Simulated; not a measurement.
Consider the following.

MgO:
```cif
data_Mg2O2
_chemical_formula_sum 'Mg2 O2'
_space_group_name_H-M_alt 'P 1'
_space_group_IT_number 1
_cell_length_a 2.92101
_cell_length_b 2.92101
_cell_length_c 5.08916
_cell_angle_alpha 90.000
_cell_angle_beta 90.000
_cell_angle_gamma 120.000
loop_
_space_group_symop_operation_xyz
  'x, y, z'
loop_
_atom_site_label
_atom_site_type_symbol
_atom_site_fract_x
_atom_site_fract_y
_atom_site_fract_z
_atom_site_occupancy
Mg1 Mg 0.00000 0.00000 0.00000 1
Mg2 Mg 0.00000 0.00000 0.50000 1
O1 O 0.33333 0.66667 0.25000 1
O2 O 0.66667 0.33333 0.75000 1
```

This is the HSE06-relaxed structure.

### Question
All from the unnamed program at the HSE06 level (PAW), unless another level is named. Predict the Bader charges.

### Answer
Mg +1.73, O -1.73 e.

Space group P6_3/mmc (NiAs type). The cell is a constructed one: a structure type filled with these elements; the Crystallography Open Database copy checked does not list it. It is not the phase usual at ambient conditions (space group No. 225). The cell was relaxed with HSE06 under the symmetry of its start; whether a distortion lowers the energy is not shown.

Potentials: the later of the program's two PAW sets.
